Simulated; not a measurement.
PbS (rock salt, Fm-3m) at seven volumes, the unnamed program at the r²SCAN level (PAW), scaled uniformly. One row is withheld.

```csv
V (Å³/atom),P (GPa),gap on the k-mesh (eV)
24.255,?,?
25.055,4.09,0.44
25.855,1.88,0.58
26.654,0.00,0.69
27.454,-1.60,0.79
28.253,-2.97,0.88
29.053,-4.14,0.96
```

Question: Fit the shown pressures and predict the withheld one.

Answer: P = (3/2)B₀(x^(7/2) − x^(5/2))[1 + (3/4)(B′ − 4)(x − 1)] with x = (V₀/V)^(2/3). Least squares on the six rows gives V₀ = 26.655 Å³/atom, B₀ = 57.8 GPa, B′ = 4.31. At V = 24.255, x = 1.0649 and P = 6.69 GPa. The run itself gave 6.68 GPa.

Question: Do the same for the gap.

Answer: A parabola in y = ln(V/V₀) gives E_g = 0.69 + (3.6)y + (-6)y² eV; at y = -0.0944 that is 0.29 eV. The run gave 0.29 eV.

Symmetry was held in the r²SCAN relaxation. Spin–orbit coupling is left out wherever it is not named.

Potentials: the later of the program's two PAW sets.
